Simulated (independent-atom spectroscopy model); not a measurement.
# Photoelectron survey of ZrO₂

Material: ZrO₂, density 5.68 g/cm³ (nominal value). Simulated without chemical shifts from Dirac-Slater cross sections, dipole angular factors and TPP-2M paths; analyser transmission is flat. The TPP-2M gap parameter is 5.8 eV. Listed are full shells bound by more than 14 eV, with kinetic energy above 150 eV and area above 1 % of the strongest (a doublet is listed only if both partners pass the cuts on binding and kinetic energy, and then whole if its stronger partner passes 1 %); Auger lines and the 2s levels of N, O and F are left out, and shallow levels are bands in real solids.

Conditions: photon energy 1486.7 eV, 54.7° between source and analyser.

```
binding energy (eV)  assignment  relative intensity
               27.1    Zr 4p3/2                15.9
               28.5    Zr 4p1/2                 8.3
               50.6       Zr 4s                 8.4
              178.8    Zr 3d5/2                87.6
              181.1    Zr 3d3/2                60.2
              329.8    Zr 3p3/2               100.0
              343.5    Zr 3p1/2                50.9
              430.3       Zr 3s                38.7
              532.0        O 1s                98.0
```

**Question.** How do the shares of the listed intensity compare with the atomic fractions?

**Answer.** Zr: 79.1 % of the intensity, 33.3 % of the atoms; O: 20.9 % of the intensity, 66.7 % of the atoms. Subshell cross sections and mean free paths differ from peak to peak.
